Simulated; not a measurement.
A starting guess for TeMo:

```xyz
2
Lattice="3.0566 0.0000 0.0000 0.0000 3.0566 0.0000 0.0000 0.0000 4.2363" Properties=species:S:1:pos:R:3 pbc="T T T"
Mo     0.0000     0.0000     0.0000
Te     1.5283     1.5283     2.1181
```

What pressure does plane-wave PAW PBE find here?

-0.9 GPa.

Cell and atoms are relaxed under the start's symmetry. What changes?

The volume shrinks by 6.3 % and the energy changes by -593 meV/atom; space group Pm-3m (from P4/mmm). Structure at the end of this first relaxation, on a coarse k-mesh:
```xyz
2
Lattice="3.3344 0.0000 0.0000 0.0000 3.3344 0.0000 0.0000 0.0000 3.3364" Properties=species:S:1:pos:R:3 pbc="T T T"
Mo     0.0000     0.0000     0.0000
Te     1.6672     1.6672     1.6682
```

The start of the workflow was typed in or built on a structure type; neither database checked (COD, Materials Project) lists it. Its standing as an ambient phase is unchecked. Symmetry was held in the PBE relaxation; its stability against distortions is not shown here. No spin polarisation was allowed. Its formation energy is positive at this level, so the cell may be metastable or incomplete. Spin–orbit coupling is left out wherever it is not named.

Potentials: the earlier of the program's two PAW sets.
